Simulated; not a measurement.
YH₂Si₂:
```yaml
crystal:
  lattice:
    - [3.20527, 0.00000, 0.00000]
    - [-1.60264, 2.77585, 0.00000]
    - [0.00000, 0.00000, 41.00000]
  atoms:
    - { symbol: H, position: [0.33333, 0.66667, 0.40801] }
    - { symbol: Si, position: [0.33333, 0.66667, 0.44437] }
    - { symbol: Y, position: [0.00000, 0.00000, 0.50000] }
    - { symbol: Si, position: [0.66667, 0.33333, 0.55563] }
    - { symbol: H, position: [0.66667, 0.33333, 0.59199] }
```
Free-standing layer in the xy plane with vacuum along z and no interaction between images.

Relaxed with r²SCAN+D4. Special points in fractions of this cell's reciprocal vectors: Γ (0.000, 0.000, 0.000); M (0.500, 0.000, 0.000); K (0.333, 0.333, 0.000).

Question: List the band energies nearest the Fermi level at these points for r²SCAN+D4 in a plane-wave PAW code.

Answer: In eV from the Fermi level; about four levels below and three above (degenerate sets whole), none deeper than 8.9 eV; … stands for higher levels left out; points with the same levels are listed once.

```
k                    below           above
-  -----------------------  --------------
Γ        -5.59 -4.40 -1.41  2.46 2.46 3.44
M  -3.80 -3.20 -2.51 -0.65  2.10 2.91 3.53
K  -2.41 -2.22 -2.22 -1.52     2.39 2.39 …
```

Space group P-3m1 (H-capped MSi2 (111) trilayer-type). The layer was typed in or built on a layer type; whether it exists free-standing was not checked. The cell was relaxed with r²SCAN+D4 under the symmetry of its start; whether a distortion lowers the energy is not shown. No spin polarisation was allowed. Scalar-relativistic: spin–orbit coupling is off unless named, which matters more the heavier the elements.

Potentials: the later of the program's two PAW sets.
